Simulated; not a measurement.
Input file for the program:

Input:
```yaml
crystal:
  lattice:
    - [0.0, 2.6562674874, 2.6562674874]
    - [2.6562674874, 0.0, 2.6562674874]
    - [2.6562674874, 2.6562674874, 0.0]
  atoms:
    - { symbol: Co, position: [0.0, 0.0, 0.0] }
    - { symbol: Si, position: [0.75, 0.75, 0.75] }
    - { symbol: Si, position: [0.25, 0.25, 0.25] }
kpoints:
  mp_grid: { grid: [13, 13, 13] }
basis: { xc_grid: 2 }
hamiltonian:
  xc: pbesol
  pseudopotentials: { paw: { folder: ./paw }, kind: paw }
scf:
  occupations: { method: gaussian, width: 0.05 }
relax:
  f_tol: 0.002
  max_steps: 60
  cell: { stress_tol: 0.015 }
output: { eigenvalues: true }
```

Output (shortened):

```
Pseudopotential: Co, paw, valence charge 17
Pseudopotential: Si, paw, valence charge 4
Functional definition: PBEsol
Crystal: 3 atoms, lattice volume = 37.484 Å³
Basis set: ecut = 420 eV, 725 PW (Γ), exchange–correlation on 54×54×54 points (8 copies of the dense FFT grid, shifted against one another)
Bands: 17, of which v1, the nominal top of the filled ones, is band 13 counted from 1 (12 counted from 0)
Symmetry: 48 space group operations
Space group: Fm-3m (ITA 225), of the structure as read, at distance tolerance 3.3e-5 Å
k-points: 84 of 2197
SCF iter   1: F=—  HF=-6338.951770 eV  |F-HF|=—  |Δ(HF+E_count)|=         —  Δρ=1.38e-1  dr2=8.01e0  ethr=3.10e-3  ⟨swp⟩=5.8  Hψ=7572  notcnv=0
preconditioner: auto → Kerker (q_TF=auto, 2.550 Å⁻¹)
SCF iter   2: F=—  HF=-6338.210848 eV  |F-HF|=—  |Δ(HF+E_count)|=   7.41e-1  Δρ=5.86e-2  dr2=2.01e0  ethr=3.10e-3  ⟨swp⟩=2.5  Hψ=2902  notcnv=0  defer=45
SCF iter   3: F=—  HF=-6337.751610 eV  |F-HF|=—  |Δ(HF+E_count)|=   4.59e-1  Δρ=2.17e-2  dr2=2.44e-1  ethr=3.10e-3  ⟨swp⟩=2.2  Hψ=2425  notcnv=0  defer=45
SCF iter   4: F=—  HF=-6337.720905 eV  |F-HF|=—  |Δ(HF+E_count)|=   3.07e-2  Δρ=9.68e-3  dr2=2.54e-2  ethr=9.78e-4  ⟨swp⟩=2.0  Hψ=2419  notcnv=0  defer=41
SCF iter   5: F=—  HF=-6337.720116 eV  |F-HF|=—  |Δ(HF+E_count)|=   7.89e-4  Δρ=3.18e-3  dr2=4.98e-3  ethr=1.02e-4  ⟨swp⟩=1.2  Hψ=1498  notcnv=0  defer=41
SCF iter   6: F=—  HF=-6337.719424 eV  |F-HF|=—  |Δ(HF+E_count)|=   6.93e-4  Δρ=7.85e-4  dr2=4.02e-4  ethr=1.99e-5  ⟨swp⟩=1.1  Hψ=1428  notcnv=0  defer=41
SCF iter   7: F=—  HF=-6337.719423 eV  |F-HF|=—  |Δ(HF+E_count)|=   5.45e-7  Δρ=1.45e-4  dr2=1.23e-5  ethr=1.61e-6  ⟨swp⟩=2.4  Hψ=2085  notcnv=0  defer=41
SCF iter   8: F=—  HF=-6337.719409 eV  |F-HF|=—  |Δ(HF+E_count)|=   1.39e-5  Δρ=1.46e-5  dr2=1.30e-7  ethr=4.91e-8  ⟨swp⟩=2.1  Hψ=1747  notcnv=0  defer=41
SCF iter   9: F=-6337.719409 eV  HF=-6337.719409 eV  |F-HF|=1.81e-9  |Δ(HF+E_count)|=   2.50e-8  Δρ=2.80e-6  dr2=2.58e-9  ethr=4.00e-10  ⟨swp⟩=6.5  Hψ=6508  notcnv=0
SCF 1 converged in 9 iterations: F = -6337.719409 eV  dr2 = 2.58e-9
relax step   1: F+E_penalty+E_count = -6337.71940919 eV  Δ(F+E_penalty+E_count) = +0.000e0 eV  max|allowed force component| = 1.234e-17 eV/Å  Δτ_max = 0.0000 Å  P = +0.016 GPa  Ω = 37.484 Å³  (9 SCF iters, dr2 threshold 1.00e-7 eV, accepted)
Crystal: 3 atoms, lattice volume = 37.486 Å³
iter 1 solved again at ethr=1.77e-11 eV; its pass at ethr=3.10e-3 eV (dr2=4.42e-9 eV) is discarded
SCF iter   1: F=—  HF=-6337.719420 eV  |F-HF|=—  |Δ(HF+E_count)|=         —  Δρ=3.52e-6  dr2=4.26e-9  ethr=1.77e-11  ⟨swp⟩=2.0  Hψ=8108  notcnv=0
preconditioner: auto → Kerker (q_TF=auto, 2.550 Å⁻¹)
SCF iter   2: F=—  HF=-6337.719409 eV  |F-HF|=—  |Δ(HF+E_count)|=   1.13e-5  Δρ=2.54e-6  dr2=2.94e-9  ethr=1.70e-11  ⟨swp⟩=2.0  Hψ=1939  notcnv=0
iter 3 did not close the SCF: its close was put off for the readings that it lacked (scf_convergence_deferred on its scf_iter line)
SCF iter   3: F=-6337.719409 eV  HF=-6337.719409 eV  |F-HF|=1.90e-10  |Δ(HF+E_count)|=  5.96e-10  Δρ=8.16e-7  dr2=3.75e-10  ethr=1.18e-11  ⟨swp⟩=1.0  Hψ=1428  notcnv=0
iter 4 did not close the SCF: its close was put off for the readings that it lacked (scf_convergence_deferred on its scf_iter line)
SCF iter   4: F=-6337.719409 eV  HF=-6337.719409 eV  |F-HF|=4.55e-12  |Δ(HF+E_count)|=  1.03e-10  Δρ=1.85e-7  dr2=1.90e-11  ethr=1.50e-12  ⟨swp⟩=2.5  Hψ=2101  notcnv=0
iter 5 did not close the SCF: its close was put off for the readings that it lacked (scf_convergence_deferred on its scf_iter line)
SCF iter   5: F=-6337.719409 eV  HF=-6337.719409 eV  |F-HF|=4.55e-12  |Δ(HF+E_count)|=  3.64e-12  Δρ=1.90e-7  dr2=1.14e-11  ethr=1.00e-12  ⟨swp⟩=1.0  Hψ=1428  notcnv=0
iter 6 did not close the SCF: its close was put off for the readings that it lacked (scf_convergence_deferred on its scf_iter line)
SCF iter   6: F=-6337.719409 eV  HF=-6337.719409 eV  |F-HF|=0.00e0  |Δ(HF+E_count)|=  9.09e-13  Δρ=3.13e-8  dr2=4.64e-13  ethr=1.00e-12  ⟨swp⟩=1.0  Hψ=1428  notcnv=0
SCF iter   7: F=-6337.719409 eV  HF=-6337.719409 eV  |F-HF|=2.73e-12  |Δ(HF+E_count)|=  2.73e-12  Δρ=8.50e-9  dr2=3.78e-14  ethr=1.00e-12  ⟨swp⟩=1.0  Hψ=3192  notcnv=0
SCF 2 converged in 7 iterations: F = -6337.719409 eV  dr2 = 3.78e-14
relax step   2: F+E_penalty+E_count = -6337.71940875 eV  Δ(F+E_penalty+E_count) = +4.392e-7 eV  max|allowed force component| = 7.864e-17 eV/Å  Δτ_max = 0.0000 Å  P = +0.007 GPa  Ω = 37.486 Å³  energy of the carried Pulay correction = -5.724e-7 eV  (7 SCF …
Crystal: 3 atoms, lattice volume = 37.486 Å³
iter 1 solved again at ethr=8.20e-7 eV; its pass at ethr=3.10e-3 eV (dr2=2.05e-4 eV) is discarded
SCF iter   1: F=—  HF=-6337.719418 eV  |F-HF|=—  |Δ(HF+E_count)|=         —  Δρ=1.82e-6  dr2=6.59e-10  ethr=8.20e-7  ⟨swp⟩=3.1  Hψ=11075  notcnv=0
preconditioner: auto → Kerker (q_TF=auto, 2.550 Å⁻¹)
SCF iter   2: F=—  HF=-6337.719409 eV  |F-HF|=—  |Δ(HF+E_count)|=   9.19e-6  Δρ=1.19e-6  dr2=2.92e-10  ethr=2.64e-12  ⟨swp⟩=3.7  Hψ=3485  notcnv=0
SCF iter   3: F=—  HF=-6337.719409 eV  |F-HF|=—  |Δ(HF+E_count)|=  2.36e-11  Δρ=6.98e-7  dr2=9.77e-11  ethr=1.17e-12  ⟨swp⟩=1.0  Hψ=1428  notcnv=0
SCF iter   4: F=—  HF=-6337.719409 eV  |F-HF|=—  |Δ(HF+E_count)|=  3.64e-12  Δρ=3.80e-7  dr2=2.86e-11  ethr=1.00e-12  ⟨swp⟩=1.0  Hψ=1428  notcnv=0
SCF iter   5: F=—  HF=-6337.719409 eV  |F-HF|=—  |Δ(HF+E_count)|=  1.82e-12  Δρ=2.69e-7  dr2=1.44e-11  ethr=1.00e-12  ⟨swp⟩=1.0  Hψ=1428  notcnv=0
SCF iter   6: F=—  HF=-6337.719409 eV  |F-HF|=—  |Δ(HF+E_count)|=  9.09e-13  Δρ=1.27e-7  dr2=3.34e-12  ethr=1.00e-12  ⟨swp⟩=1.0  Hψ=1428  notcnv=0
iter 7 did not close the SCF: its close was put off for the readings that it lacked (scf_convergence_deferred on its scf_iter line)
SCF iter   7: F=-6337.719409 eV  HF=-6337.719409 eV  |F-HF|=1.82e-12  |Δ(HF+E_count)|=  9.09e-13  Δρ=1.00e-7  dr2=2.09e-12  ethr=1.00e-12  ⟨swp⟩=1.0  Hψ=1428  notcnv=0
iter 8 did not close the SCF: its close was put off for the readings that it lacked (scf_convergence_deferred on its scf_iter line)
SCF iter   8: F=-6337.719409 eV  HF=-6337.719409 eV  |F-HF|=1.82e-12  |Δ(HF+E_count)|=    0.00e0  Δρ=8.88e-8  dr2=1.63e-12  ethr=1.00e-12  ⟨swp⟩=1.0  Hψ=1428  notcnv=0
iter 9 did not close the SCF: its close was put off for the readings that it lacked (scf_convergence_deferred on its scf_iter line)
SCF iter   9: F=-6337.719409 eV  HF=-6337.719409 eV  |F-HF|=0.00e0  |Δ(HF+E_count)|=  1.82e-12  Δρ=1.59e-8  dr2=6.12e-14  ethr=1.00e-12  ⟨swp⟩=1.0  Hψ=1428  notcnv=0
iter 10 did not close the SCF: its close was put off for the readings that it lacked (scf_convergence_deferred on its scf_iter line)
SCF iter  10: F=-6337.719409 eV  HF=-6337.719409 eV  |F-HF|=0.00e0  |Δ(HF+E_count)|=  1.82e-12  Δρ=2.90e-9  dr2=3.70e-15  ethr=1.00e-12  ⟨swp⟩=1.0  Hψ=1428  notcnv=0
SCF iter  11: F=-6337.719409 eV  HF=-6337.719409 eV  |F-HF|=0.00e0  |Δ(HF+E_count)|=    0.00e0  Δρ=2.26e-9  dr2=2.28e-15  ethr=1.00e-12  ⟨swp⟩=2.1  Hψ=3774  notcnv=0
SCF 3 converged in 11 iterations: F = -6337.719409 eV  dr2 = 2.28e-15
relax step   3: F+E_penalty+E_count = -6337.71940875 eV  Δ(F+E_penalty+E_count) = +1.819e-12 eV  max|allowed force component| = 1.049e-16 eV/Å  Δτ_max = 0.0000 Å  P = +0.007 GPa  Ω = 37.486 Å³  stress off target by 6.86e-3 GPa  SCF on the basis re-selected at …
basis re-selected at this cell: Δ(F+E_penalty+E_count) = +1.819e-12 eV, ΔP = +0.000 GPa vs the last step
the relaxation is at rest under the 48 symmetry operations that the run kept from its start: a minimum is not shown …
SCF converged after 11 iterations
Stability not checked: this state was not tested for a lower state beside it, because too few of the mixer's solves of this state at the end of the SCF gave a …
Free energy (F): -6337.719409 eV
Harris-Foulkes:  -6337.719409 eV  (|F-HF|=0.00e0)
Internal energy: -6337.717922 eV  (E = F + TS)
E sigma→0 (E₀):  -6337.718665 eV
Entropy (-TS):   -0.001487 eV (-0.496 meV/atom)
Fermi energy:    13.154793 eV
--- Per-component energies (eV) ---
  E_band       = -277.178517
  E_kinetic    = 385.905660
  E_local      = -3883.206454  (includes V_loc(G=0)·N_el)
  E_nonlocal   = 481.199687
  E_hartree    = 1761.022388
  E_xc         = -208.815507
  E_vxc        = -221.187794  (∫ρ·V_xc dr)
  E_paw        = -2536.657788  (= ΣΔE_a)
  E_vpaw       = -561.934406  (= ΣTr[D̂ρ^β])
  E_aug_tail   = 0.000013  (compensation charges beyond the density's cutoff)
  E_ewald      = -2337.417463
  E_core_change = 0.251541  (= ΣΔE_core)
  E_smearing   = -0.001487  (= −TS)
  E_closure    = 0.000000  (closes the sum)
  Σ components = -6337.719409   (vs F -6337.719409, Δ=0.00e0)
  [band-id]    e_kinetic+e_local+e_nonlocal+2·e_hartree+e_vxc+e_vpaw+e_augmentation_tail = -277.178518   (vs E_band -277.178517, Δ=-8.70e-7)
--- Forces (eV/Å), atoms counted from 1 ---
  atom   1  Co     0.00000000     0.00000000     0.00000000
  atom   2  Si     0.00000000     0.00000000     0.00000000
  atom   3  Si     0.00000000     0.00000000     0.00000000
  max |Σ_I F_I| component: 2.78e-17 eV/Å
--- Stress (GPa, compression-positive) ---
        0.006862       0.000000       0.000000
        0.000000       0.006862       0.000000
        0.000000       0.000000       0.006862
  P = ⅓ Tr σ = 0.0069 GPa (0.069 kbar)
--- Band table (eV; the first three rows and the last of 84) ---
  k-point 0: bands = ["-81.3124", "-44.7779", "-44.7779", "-44.7779", "-0.1537", "8.9679", "8.9679", "8.9679", "11.1849", "11.1849", "14.1826", "16.5912", "16.5912", "16.5912", "16.7118", "16.7118", "16.7118"]
  k-point 1: bands = ["-81.3124", "-44.7780", "-44.7779", "-44.7779", "-0.0620", "8.7514", "9.0008", "9.0008", "11.1562", "11.1562", "14.2279", "15.3092", "15.9460", "15.9460", "17.3941", "17.3941", "18.0953"]
  k-point 2: bands = ["-81.3124", "-44.7785", "-44.7780", "-44.7780", "0.2117", "8.1604", "9.0923", "9.0923", "11.0901", "11.0901", "13.5340", "15.0819", "15.2632", "15.2632", "17.6705", "17.6705", "18.3456"]
  k-point 83: bands = ["-81.3123", "-44.7801", "-44.7799", "-44.7790", "4.6494", "5.1485", "7.0481", "7.2113", "10.6619", "10.8351", "11.1952", "11.6873", "12.4750", "16.6243", "17.1318", "18.8671", "20.1820"]
--- Relaxed structure (2 steps of the walk, 2 accepted, 1 SCFs on fresh bases) ---
  F+E_penalty+E_count = -6337.71940875 eV   max|allowed force component| = 1.049e-16 eV/Å   (the final SCF, on the basis selected at the relaxed cell)
  cell:  # Å, volume = 37.4858 Å³
    - [0.0, 2.656310555235322, 2.656310555235322]
    - [2.656310555235322, 0.0, 2.656310555235322]
    - [2.656310555235322, 2.656310555235322, 0.0]
  atoms:
    - { symbol: Co, position: [0.0, 0.0, 0.0] }
    - { symbol: Si, position: [0.7499999999999999, 0.7499999999999999, 0.7499999999999999] }
    - { symbol: Si, position: [0.24999999999999997, 0.24999999999999997, 0.24999999999999997] }
```

Cost: around 8 core-seconds (rough) on shared cores.

Symmetry was held in the PBEsol relaxation. The run is not spin-polarised.

Potentials: the earlier of the program's two PAW sets. The files were generated under PBE; for other functionals the program regenerates the frozen cores, and for LDA and PBEsol the local potential too.

The program is a plane-wave DFT code.
